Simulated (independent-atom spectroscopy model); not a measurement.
## X-ray reflectivity of ZnO / MoS₂ / HfN / MgO

Model calculation of the specular X-ray reflectivity by Parratt recursion with Névot-Croce roughness and Henke factors; no beam divergence or background; θ is the grazing angle of incidence, not 2θ. Photon energy 8047.8 eV; layers from the top.

```csv
layer,density (g/cm³),thickness (nm),roughness of its top (nm)
ZnO,4.89,24.4,0.12
MoS₂,4.88,35.7,0.12
HfN,13.38,25.6,0.29
MgO,3.58,substrate,0.73
```

(θ (°), log₁₀ R): (0.060, 0.00), (0.070, 0.00), (0.080, 0.00), (0.090, -0.01), (0.100, -0.01), (0.110, -0.01), (0.120, -0.01), (0.130, -0.01), (0.140, -0.01), (0.150, -0.01), (0.160, -0.01), (0.170, -0.01), (0.180, -0.01), (0.190, -0.01), (0.200, -0.02), (0.210, -0.02), (0.220, -0.02), (0.230, -0.02), (0.240, -0.02), (0.250, -0.03), (0.260, -0.03), (0.270, -0.03), (0.280, -0.04), (0.290, -0.06), (0.300, -0.09), (0.310, -0.29), (0.320, -0.55), (0.330, -0.76), (0.340, -0.93), (0.350, -0.42), (0.360, -0.64), (0.370, -1.88), (0.380, -0.59), (0.390, -0.43), (0.400, -0.61), (0.410, -1.04), (0.420, -0.67), (0.430, -0.49), (0.440, -0.55), (0.450, -0.88)

The reflectivity stays below one half from 0.32° on. Away from its ends the grid shows 3 minima deeper than 0.02 in log₁₀ R, and log₁₀ R is -0.9 at 0.45°.
